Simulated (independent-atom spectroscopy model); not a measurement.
**Y₂Al: calculated X-ray and electron spectroscopy data**

Density 4.241 g/cm³ (from a DFT-relaxed cell); formula mass 205 g/mol; mass fractions Y 86.8 %, Al 13.2 %.

**X-ray fluorescence.** Simulated primary fluorescence of a thick homogeneous sample (Sherman equation, xraylib cascade cross sections); no secondary enhancement or detector response. Only a fixed set of main lines is modelled (Kα, Kβ; from Sc Lℓ, Lη, Lα, Lβ1-4,6,15, Lγ1-3; from Gd Mα and Mβ, which are rough), and Siegbahn partners within 80 eV are merged at their weighted mean. Lines under 1 keV or 0.3 % are left out.

Conditions: 22.163 keV photons, incidence 45°, take-off 45° from the surface.

| energy (keV) | assignment | relative intensity | depth (μm) |
| --- | --- | --- | --- |
| 14.933 | Y Kα1,2 | 100.0 | 25 |
| 16.734 | Y Kβ1,3 | 17.6 | 27 |
| 17.013 | Y Kβ2 | 2.4 | 27 |

The depth is the 1/e sampling depth of each line in this geometry.

**Electron-excited X-ray lines.** Calculated thin-foil intensities (RBEB ionisation, xraylib yields and rates) for an ideal detector. Only a fixed set of main lines is modelled (Kα, Kβ; from Sc Lℓ, Lη, Lα, Lβ1-4,6,15, Lγ1-3; from Gd Mα and Mβ, which are rough), and Siegbahn partners within 80 eV are merged at their weighted mean. Lines under 0.5 % are left out.

Conditions: 300 keV beam, spectrum up to 20 keV.

```tsv
energy (keV)	assignment	relative intensity
1.487	Al Kα1,2	39.1
1.554	Al Kβ1,3	0.52
1.686	Y Lℓ	3.9
1.762	Y Lη	1.5
1.922	Y Lα1,2	100.0
1.996	Y Lβ1	42.7
2.035	Y Lβ6	0.61
2.068	Y Lβ3,4	6.4
2.078	Y Lβ2,15	0.51
2.347	Y Lγ2,3	0.87
14.933	Y Kα1,2	60.8
16.734	Y Kβ1,3	9.8
17.013	Y Kβ2	1.3
```

**Photoelectron survey.** Simulated without chemical shifts from Dirac-Slater cross sections, dipole angular factors and TPP-2M paths; analyser transmission is flat. The TPP-2M gap parameter is set to 0, which shortens the paths if the solid is an insulator. At this photon energy non-dipole terms are ignored and TPP-2M is extrapolated. Listed are full shells bound by more than 14 eV, with kinetic energy above 150 eV and area above 1 % of the strongest (a doublet is listed only if both partners pass the cuts on binding and kinetic energy, and then whole if its stronger partner passes 1 %); Auger lines and the 2s levels of N, O and F are left out, and shallow levels are bands in real solids.

Conditions: photon energy 9251.7 eV, 60° between source and analyser.

| binding energy (eV) | assignment | relative intensity |
| --- | --- | --- |
| 23.1 | Y 4p3/2 | 2.1 |
| 24.4 | Y 4p1/2 | 1.2 |
| 43.8 | Y 4s | 3.4 |
| 117.8 | Al 2s | 1.3 |
| 155.8 | Y 3d5/2 | 1.7 |
| 157.7 | Y 3d3/2 | 1.2 |
| 298.8 | Y 3p3/2 | 16.2 |
| 310.6 | Y 3p1/2 | 9.1 |
| 392.0 | Y 3s | 21.2 |
| 1559.0 | Al 1s | 17.6 |
| 2080.0 | Y 2p3/2 | 90.4 |
| 2156.0 | Y 2p1/2 | 50.7 |
| 2373.0 | Y 2s | 100.0 |

**Photon attenuation.** Mixture-rule values, computed from tabulated elemental coefficients (Elam et al. 2002): photoabsorption, coherent and incoherent scattering.

| hν (keV) | μ/ρ (cm²/g) | half-value layer (mm) | photo (%) | coherent (%) | incoherent (%) |
| --- | --- | --- | --- | --- | --- |
| 4.55 | 524.8 | 0.00311 | 99.3 | 0.7 | 0.0 |
| 6.18 | 232.5 | 0.00703 | 98.7 | 1.2 | 0.0 |
| 8.048 | 114.0 | 0.0143 | 97.9 | 2.0 | 0.1 |
| 15 | 20.83 | 0.0785 | 93.9 | 5.7 | 0.4 |
| 17.48 | 84.42 | 0.0194 | 98.7 | 1.1 | 0.1 |
| 40 | 9.317 | 0.175 | 95.6 | 3.1 | 1.3 |
| 50 | 5.053 | 0.323 | 93.5 | 4.0 | 2.5 |
| 59.54 | 3.134 | 0.521 | 91.2 | 4.8 | 4.0 |
| 122.1 | 0.5067 | 3.23 | 68.3 | 8.5 | 23.2 |
| 306 | 0.1234 | 13.2 | 19.0 | 6.2 | 74.8 |
